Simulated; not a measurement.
A starting guess for ZrO2:

```yaml
crystal:
  lattice:
    - [5.26000, 0.00000, 0.00000]
    - [0.00000, 5.06800, 0.00000]
    - [0.00000, 0.00000, 5.07700]
  atoms:
    - { symbol: Zr, position: [0.97000, 0.73300, 0.75000] }
    - { symbol: Zr, position: [0.03000, 0.26700, 0.25000] }
    - { symbol: Zr, position: [0.47000, 0.26700, 0.75000] }
    - { symbol: Zr, position: [0.53000, 0.73300, 0.25000] }
    - { symbol: O, position: [0.63900, 0.93200, 0.89400] }
    - { symbol: O, position: [0.36100, 0.06800, 0.39400] }
    - { symbol: O, position: [0.13900, 0.06800, 0.89400] }
    - { symbol: O, position: [0.86100, 0.93200, 0.39400] }
    - { symbol: O, position: [0.77100, 0.46300, 0.00000] }
    - { symbol: O, position: [0.22900, 0.53700, 0.50000] }
    - { symbol: O, position: [0.27100, 0.53700, 0.00000] }
    - { symbol: O, position: [0.72900, 0.46300, 0.50000] }
```

Task: What pressure and largest force component does PBEsol in a plane-wave PAW code find here?

Result: -0.9 GPa and 0.17 eV/Å.

Task: Cell and atoms are relaxed under the start's symmetry. What changes?

Result: The volume shrinks by 0.5 % and the energy changes by -1 meV/atom; space group Pca2_1. Structure at the end of this first relaxation, on a 5×5×5 k-mesh:
```yaml
crystal:
  lattice:
    - [5.25681, 0.00000, 0.00000]
    - [0.00000, 5.05039, 0.00000]
    - [0.00000, 0.00000, 5.07080]
  atoms:
    - { symbol: Zr, position: [0.96866, 0.73278, 0.75268] }
    - { symbol: Zr, position: [0.03134, 0.26722, 0.25268] }
    - { symbol: Zr, position: [0.46866, 0.26722, 0.75268] }
    - { symbol: Zr, position: [0.53134, 0.73278, 0.25268] }
    - { symbol: O, position: [0.63285, 0.92997, 0.89133] }
    - { symbol: O, position: [0.36715, 0.07003, 0.39133] }
    - { symbol: O, position: [0.13285, 0.07003, 0.89133] }
    - { symbol: O, position: [0.86715, 0.92997, 0.39133] }
    - { symbol: O, position: [0.76796, 0.46182, 0.99999] }
    - { symbol: O, position: [0.23204, 0.53818, 0.49999] }
    - { symbol: O, position: [0.26796, 0.53818, 0.99999] }
    - { symbol: O, position: [0.73204, 0.46182, 0.49999] }
```

Symmetry was held in the PBEsol relaxation. The run is not spin-polarised.

Potentials: the later of the program's two PAW sets.
